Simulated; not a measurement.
Unnamed-code input:

Unnamed-code input:
```yaml
crystal:
  lattice:
    - [6.9987024055, 0.0, 0.0]
    - [0.0, 4.3190622723, 0.0]
    - [0.0, 0.0, 7.0856811401]
  atoms:
    - { symbol: Y, position: [0.0136959624, 0.75, 0.187147097] }
    - { symbol: Y, position: [0.9863040376, 0.25, 0.812852903] }
    - { symbol: Y, position: [0.4863040376, 0.25, 0.687147097] }
    - { symbol: Y, position: [0.5136959624, 0.75, 0.312852903] }
    - { symbol: Si, position: [0.3058611511, 0.25, 0.1054927721] }
    - { symbol: Si, position: [0.6941388489, 0.75, 0.8945072279] }
    - { symbol: Si, position: [0.1941388489, 0.75, 0.6054927721] }
    - { symbol: Si, position: [0.8058611511, 0.25, 0.3945072279] }
    - { symbol: Ru, position: [0.6523843875, 0.25, 0.0670338429] }
    - { symbol: Ru, position: [0.3476156125, 0.75, 0.9329661571] }
    - { symbol: Ru, position: [0.8476156125, 0.75, 0.5670338429] }
    - { symbol: Ru, position: [0.1523843875, 0.25, 0.4329661571] }
kpoints:
  mp_grid: { grid: [6, 10, 6] }
hamiltonian:
  xc: r2scan
  pseudopotentials: { kind: paw }
scf:
  occupations: { method: gaussian, width: 0.05 }
relax:
  f_tol: 0.01
  max_steps: 60
  cell: { stress_tol: 0.015 }
output: { eigenvalues: true }
```

Output (shortened):

```
Relaxation: its limit of steps is 60 (relax.max_steps)
Pseudopotentials: kind: paw
Pseudopotential: Y, paw, valence charge 11
Pseudopotential: Si, paw, valence charge 4
Pseudopotential: Ru, paw, valence charge 16
Functional definition: r2SCAN
Crystal: 12 atoms, lattice volume = 214.185 Å³
Basis set: ecut = 500 eV, 5407 PW (Γ), exchange–correlation on 216×128×216 points (64 copies of the dense FFT grid, shifted against one another)
Bands: 75, of which v1, the nominal top of the filled ones, is band 62 counted from 1 (61 counted from 0)
Symmetry: 8 space group operations
Space group: Pnma (ITA 62), of the structure as read, at distance tolerance 6.0e-5 Å
k-points: 96 of 360
PAW frozen core: Y, regenerated for the run's functional
PAW frozen core: Si, regenerated for the run's functional
PAW frozen core: Ru, regenerated for the run's functional
Initial wavefunctions: pseudopotential atomic-orbital guess
Eigensolver: davidson
Functional: x = r2scan, c = r2scan; τ floored in thin density (d = 2e-4 eV/Å³)
all-band conjugate gradients solve this SCF's bands
SCF 1 converged in 8 iterations: F = -41568.471549 eV  dr2 = 5.25e-8
relax step   1: F+E_penalty+E_count = -41568.47154922 eV  Δ(F+E_penalty+E_count) = +0.000e0 eV  max|allowed force component| = 1.256e-2 eV/Å  Δτ_max = 0.0000 Å  P = -0.011 GPa  Ω = 214.185 Å³  (8 SCF iters, dr2 threshold 1.00e-7 eV, accepted)
density extrapolation: transplant  |δρ|_rms = 4.553e-2 e/Å³  SAD shift = 4.265e-3 e/Å³
Crystal: 12 atoms, lattice volume = 214.096 Å³
Initial density: handed on by an earlier stage of this run
Initial wavefunctions: those handed on with the density
SCF 2 converged in 7 iterations: F = -41568.471563 eV  dr2 = 7.10e-10
relax step   2: F+E_penalty+E_count = -41568.47156325 eV  Δ(F+E_penalty+E_count) = -1.403e-5 eV  max|allowed force component| = 1.240e-2 eV/Å  Δτ_max = 0.0028 Å  P = +0.047 GPa  Ω = 214.096 Å³  energy of the carried Pulay correction = +3.113e-5 eV  (7 SCF …
density extrapolation: transplant  |δρ|_rms = 4.555e-2 e/Å³  SAD shift = 2.099e-3 e/Å³
Crystal: 12 atoms, lattice volume = 214.175 Å³
the search or the solves at the SCF's close seem to have found levels that the self-consistency loop had missed (the run counts 1) …
SCF 3 converged in 9 iterations: F = -41568.471621 eV  dr2 = 4.41e-12
relax step   3: F+E_penalty+E_count = -41568.47162061 eV  Δ(F+E_penalty+E_count) = -7.139e-5 eV  max|allowed force component| = 2.062e-3 eV/Å  Δτ_max = 0.0013 Å  P = -0.005 GPa  Ω = 214.175 Å³  energy of the carried Pulay correction = +3.508e-6 eV  (9 SCF iters, accepted)
density extrapolation: transplant  |δρ|_rms = 4.553e-2 e/Å³  SAD shift = 3.823e-4 e/Å³
Crystal: 12 atoms, lattice volume = 214.168 Å³
SCF 4 converged in 6 iterations: F = -41568.471625 eV  dr2 = 3.30e-10
relax step   4: F+E_penalty+E_count = -41568.47162488 eV  Δ(F+E_penalty+E_count) = -4.272e-6 eV  max|allowed force component| = 7.339e-4 eV/Å  Δτ_max = 0.0002 Å  P = +0.001 GPa  Ω = 214.168 Å³  energy of the carried Pulay correction = +5.804e-6 eV  (6 SCF …
Crystal: 12 atoms, lattice volume = 214.168 Å³
Initial wavefunctions: pseudopotential atomic-orbital guess (no wavefunctions were taken with the density)
SCF 5 converged in 5 iterations: F = -41568.471616 eV  dr2 = 7.29e-12
relax step   5: F+E_penalty+E_count = -41568.47161611 eV  Δ(F+E_penalty+E_count) = +8.771e-6 eV  max|allowed force component| = 7.343e-4 eV/Å  Δτ_max = 0.0000 Å  P = +0.001 GPa  Ω = 214.168 Å³  stress off target by 3.57e-3 GPa  SCF on the basis re-selected at …
SCF converged after 5 iterations
Stability not checked: this state was not tested for a lower state beside it, because too few of the mixer's solves of this state at the end of the SCF gave a …
Free energy (F): -41568.471616 eV
Harris-Foulkes:  -41568.471616 eV  (|F-HF|=7.28e-12)
Internal energy: -41568.459516 eV  (E = F + TS)
E sigma→0 (E₀):  -41568.465566 eV
Entropy (-TS):   -0.012101 eV (-1.008 meV/atom)
Fermi energy:    14.233871 eV
--- Per-component energies (eV) ---
  E_band       = -954.543142
  E_kinetic    = 3465.639872
  E_local      = -9927.624499  (includes V_loc(G=0)·N_el)
  E_nonlocal   = 1671.565517
  E_hartree    = 3501.551992
  E_xc         = -1626.702135
  E_vxc        = -2173.303592  (∫ρ·V_xc dr)
  E_paw        = -27363.418305  (= ΣΔE_a)
  E_vpaw       = -1127.285065  (= ΣTr[D̂ρ^β])
  E_aug_tail   = 0.000353  (compensation charges beyond the density's cutoff)
  E_vtau       = 133.360410  (kinetic-family band-sum trace: ∫τ·v_τ [+ j·A + Jᵃ·Aᵃ] dr)
  E_ewald      = -11287.306943
  E_core_change = -2.165368  (= ΣΔE_core)
  E_smearing   = -0.012101  (= −TS)
  E_closure    = 0.000000  (closes the sum)
  Σ components = -41568.471616   (vs F -41568.471616, Δ=0.00e0)
--- Forces (eV/Å), atoms counted from 1 ---
  atom   1  Y      0.00009158     0.00000000    -0.00047526
  atom   2  Y     -0.00009158     0.00000000     0.00047526
  atom   3  Y     -0.00009158     0.00000000    -0.00047526
  atom   4  Y      0.00009158     0.00000000     0.00047526
  atom   5  Si     0.00062618     0.00000000     0.00031928
  atom   6  Si    -0.00062618     0.00000000    -0.00031928
  atom   7  Si    -0.00062618     0.00000000     0.00031928
  atom   8  Si     0.00062618     0.00000000    -0.00031928
  atom   9  Ru    -0.00059598     0.00000000     0.00073431
  atom  10  Ru     0.00059598     0.00000000    -0.00073431
  atom  11  Ru     0.00059598     0.00000000     0.00073431
  atom  12  Ru    -0.00059598     0.00000000    -0.00073431
  max |Σ_I F_I| component: 9.54e-18 eV/Å
--- Stress (GPa, compression-positive) ---
       -0.000170       0.000000       0.000000
        0.000000       0.003568       0.000000
        0.000000       0.000000      -0.001514
  P = ⅓ Tr σ = 0.0006 GPa (0.006 kbar)
  The stress holds the Pulay correction. Without it, at fixed plane waves, as pw.x and ABINIT print it: P = -0.0554 GPa
  The stress includes an estimate of the error left by incomplete SCF convergence (largest component  0.0000 GPa …
--- Band table (eV; the first three rows and the last of 96) ---
  k-point 0: bands = ["-59.8454", "-59.8452", "-59.8375", "-59.8375", "-29.3166", "-29.2931", "-29.2065", "-29.1985", "-29.1855", "-29.1651", "-29.1448", "-29.1432", "-29.1374", "-29.0949", "-29.0940", "-29.0871", "-29.0396", "-29.0217", "-28.9849", …
  k-point 1: bands = ["-59.8454", "-59.8452", "-59.8375", "-59.8375", "-29.3170", "-29.2847", "-29.2352", "-29.2115", "-29.1618", "-29.1490", "-29.1447", "-29.1433", "-29.1388", "-29.0948", "-29.0940", "-29.0863", "-29.0405", "-29.0237", "-28.9821", …
  k-point 2: bands = ["-59.8454", "-59.8453", "-59.8375", "-59.8375", "-29.3120", "-29.2706", "-29.2668", "-29.2266", "-29.1552", "-29.1444", "-29.1436", "-29.1428", "-29.1128", "-29.0947", "-29.0942", "-29.0858", "-29.0415", "-29.0296", "-28.9740", …
  k-point 95: bands = ["-59.8413", "-59.8413", "-59.8413", "-59.8413", "-29.2761", "-29.2761", "-29.2761", "-29.2761", "-29.1653", "-29.1653", "-29.1653", "-29.1653", "-29.0653", "-29.0653", "-29.0653", "-29.0653", "-29.0041", "-29.0041", "-29.0041", …
  band table: 75 of 75 bands, residual norms ≤ 1.0e-3 eV
--- Relaxed structure (4 steps of the walk, 3 accepted, 1 SCFs on fresh bases) ---
  F+E_penalty+E_count = -41568.47161611 eV   max|allowed force component| = 7.343e-4 eV/Å   (the final SCF, on the basis selected at the relaxed cell)
to start a new deck from the relaxed geometry:
  cell:  # Å, volume = 214.1682 Å³
    - [6.997291280248958, 0.0, 0.0]
    - [0.0, 4.3191629469889365, 0.0]
    - [0.0, 0.0, 7.086395863211066]
  atoms:
    - { symbol: Y, position: [0.013478027405669267, 0.7499999999999999, 0.18718353305127183] }
    - { symbol: Y, position: [0.9865219725943306, 0.24999999999999997, 0.8128164669487282] }
    - { symbol: Y, position: [0.4865219725943306, 0.24999999999999997, 0.6871835330512718] }
    - { symbol: Y, position: [0.5134780274056694, 0.7499999999999999, 0.31281646694872817] }
    - { symbol: Si, position: [0.3056988829143065, 0.24999999999999997, 0.10546428859016037] }
    - { symbol: Si, position: [0.6943011170856934, 0.7499999999999999, 0.8945357114098397] }
    - { symbol: Si, position: [0.19430111708569342, 0.7499999999999999, 0.6054642885901603] }
    - { symbol: Si, position: [0.8056988829143065, 0.24999999999999997, 0.39453571140983956] }
    - { symbol: Ru, position: [0.652225090998433, 0.24999999999999997, 0.06708976155321011] }
    - { symbol: Ru, position: [0.34777490900156705, 0.7499999999999999, 0.9329102384467899] }
    - { symbol: Ru, position: [0.8477749090015669, 0.7499999999999999, 0.56708976155321] }
    - { symbol: Ru, position: [0.15222509099843284, 0.24999999999999997, 0.43291023844678983] }
```

Cost: around 11 core-minutes (rough) on shared cores.

The first step of the workflow began from a Materials Project structure, measured or hypothetical; the Crystallography Open Database copy checked does not list it. Its standing as an ambient phase is unchecked. The cell was relaxed with r²SCAN under the symmetry of its start; its stability against distortions is not shown here. The run is not spin-polarised. Scalar-relativistic: spin–orbit coupling is off unless named, which matters more the heavier the elements.

Potentials: the later of the program's two PAW sets.

The unnamed code is a plane-wave DFT program.
